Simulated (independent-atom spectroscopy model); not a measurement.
# X-ray reflectivity of Au / PbS / Al / Ni / Al₂O₃

Simulated: specular X-ray reflectivity by Parratt recursion with Névot-Croce roughness and Henke factors; no beam divergence or background; θ is the grazing angle of incidence, not 2θ. Photon energy 6930.3 eV; layers from the top.

```tsv
layer	density (g/cm³)	thickness (nm)	roughness of its top (nm)
Au	17.6	37.9	0.32
PbS	6.91	24	0.59
Al	2.49	11	0.53
Ni	8.21	10	0.85
Al₂O₃	3.95	substrate	0.96
```

(θ (°), log₁₀ R): (0.060, -0.01), (0.070, -0.01), (0.080, -0.01), (0.090, -0.02), (0.100, -0.02), (0.110, -0.02), (0.120, -0.02), (0.130, -0.02), (0.140, -0.03), (0.150, -0.03), (0.160, -0.03), (0.170, -0.03), (0.180, -0.03), (0.190, -0.04), (0.200, -0.04), (0.210, -0.04), (0.220, -0.04), (0.230, -0.05), (0.240, -0.05), (0.250, -0.05), (0.260, -0.05), (0.270, -0.06), (0.280, -0.06), (0.290, -0.06), (0.300, -0.06), (0.310, -0.07), (0.320, -0.07), (0.330, -0.07), (0.340, -0.07), (0.350, -0.08), (0.360, -0.08), (0.370, -0.08), (0.380, -0.09), (0.390, -0.09), (0.400, -0.10), (0.410, -0.10), (0.420, -0.10), (0.430, -0.11), (0.440, -0.11), (0.450, -0.12)

Away from its ends the grid shows no minima deeper than 0.02 in log₁₀ R, and log₁₀ R is -0.1 at 0.45°.
